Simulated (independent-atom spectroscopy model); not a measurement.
**NdEuCuS₃: electron backscattering and penetration**

Material: NdEuCuS₃, density 5.941 g/cm³ (from a DFT-relaxed cell). Monte Carlo simulation with 6000 electron tracks, free-atom Dirac elastic cross sections and the Joy-Luo stopping power; no straggling, secondaries or channelling.

Input settings:

```yaml
task: "sem"
elements: ["Nd", "Eu", "Cu", "S"]
counts: [1, 1, 1, 3]
density: 5.941   # g/cm^3
beam_energy: [2, 7, 30]   # keV
tilt: 30   # deg
```

Beam tilt 30° from the normal.

| beam (keV) | backscatter coefficient | mean exit energy / beam energy | depth holding 99 % of tracks (nm) | median deposition depth (nm) | radius holding 90 % of exits (nm) |
| --- | --- | --- | --- | --- | --- |
| 2 | 0.39 | 0.71 | 47 | 13 | 23 |
| 7 | 0.41 | 0.73 | 290 | 83 | 160 |
| 30 | 0.43 | 0.75 | 3000 | 840 | 1700 |

Run: 1.4 s of CPU time on 1 thread of Intel(R) Xeon(R) Processor @ 2.60GHz (shared host), peak memory 0.87 GiB.
